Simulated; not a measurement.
**RaS in the zincblende structure**

Method: r²SCAN, scalar-relativistic; no spin polarisation; PAW, 600 eV, 6×6×6 k-mesh, Gaussian smearing of 0.05 eV. The datasets are the program's generated set soft_2.

```cif
data_structure
_symmetry_space_group_name_H-M 'F-43m'
_symmetry_Int_Tables_number 216
_cell_length_a 7.2441
_cell_length_b 7.2441
_cell_length_c 7.2441
_cell_angle_alpha 90.000
_cell_angle_beta 90.000
_cell_angle_gamma 90.000
_cell_volume 380.15
loop_
_atom_site_label
_atom_site_type_symbol
_atom_site_symmetry_multiplicity
_atom_site_Wyckoff_symbol
_atom_site_fract_x
_atom_site_fract_y
_atom_site_fract_z
_atom_site_occupancy
Ra1 Ra 4 a 0.00000 0.00000 0.00000 1
S1 S 4 d 0.25000 0.25000 0.75000 1
```

This is a trial structure: the heavier alkaline earths' oxides and chalcogenides take the rock-salt structure.

Question: Which orbitals make up the states within about 0.6 eV of each band edge?

Answer: Valence edge: S 3p 97 %. Conduction edge: Ra 7s 78 %, S 3s 15 %. Shares are among the projected shells; the gap is 2.48 eV.

Density of states (tetrahedra, averaged over 0.3 eV; states/eV per cell of 2 atoms; energy in eV from the Fermi level; projections on Löwdin-orthogonalised atomic orbitals, summed over sites):

```csv
E,total,S 3p,Ra 7s,Ra 6p,S 3s,Ra 6s
-2.50,0.2,0.2,0.0,0.0,0.0,0.0
-2.20,4.1,3.4,0.5,0.0,0.0,0.0
-1.90,3.7,3.2,0.3,0.0,0.0,0.0
-1.60,9.0,8.3,0.0,0.3,0.0,0.0
-1.30,3.0,2.8,0.0,0.1,0.0,0.0
-1.00,0.0,0.0,0.0,0.0,0.0,0.0
-0.70,0.0,0.0,0.0,0.0,0.0,0.0
-0.40,0.0,0.0,0.0,0.0,0.0,0.0
-0.10,0.0,0.0,0.0,0.0,0.0,0.0
0.20,0.0,0.0,0.0,0.0,0.0,0.0
0.50,0.0,0.0,0.0,0.0,0.0,0.0
0.80,0.0,0.0,0.0,0.0,0.0,0.0
1.10,0.0,0.0,0.0,0.0,0.0,0.0
1.40,0.0,0.0,0.0,0.0,0.0,0.0
1.70,0.1,0.0,0.1,0.0,0.0,0.0
2.00,0.2,0.0,0.1,0.0,0.0,0.0
2.30,0.3,0.0,0.2,0.0,0.0,0.0
2.60,3.1,0.1,0.6,0.0,0.0,0.0
2.90,2.6,0.2,0.9,0.0,0.1,0.0
3.20,0.3,0.0,0.1,0.0,0.0,0.0
3.50,2.9,0.1,0.3,0.0,0.0,0.0
3.80,2.8,0.1,0.2,0.0,0.0,0.0
4.10,0.9,0.0,0.0,0.0,0.0,0.0
4.40,1.7,0.0,0.0,0.0,0.0,0.0
4.70,2.4,0.0,0.1,0.0,0.0,0.0
5.00,2.2,0.0,0.1,0.0,0.0,0.0
5.30,2.4,0.0,0.3,0.0,0.0,0.0
5.60,2.0,0.0,0.4,0.0,0.0,0.0
5.90,2.0,0.1,0.4,0.0,0.0,0.0
```

Formal charges Ra²⁺, S²⁻ balance and leave closed shells on every ion, so a band insulator is expected, and the gap is 2.48 eV.

Crossing the gap moves an electron from the anion's filled p shell to the metal's empty orbitals, as in polar semiconductors.

Semilocal functionals underestimate band gaps, commonly by a third or more. Spin–orbit coupling, which matters for such heavy elements, is left out.

The r2SCAN single point behind this (2 atoms in its input) took 29 s on 2 threads of Arm Neoverse V2. The command was `dft run input.yaml --threads 2 --pin off --max-ram 3072MiB --backend cpu --events-out ev --progress --plain --runs-dir out`. The host was shared, so the time is rough. The program was a development build.
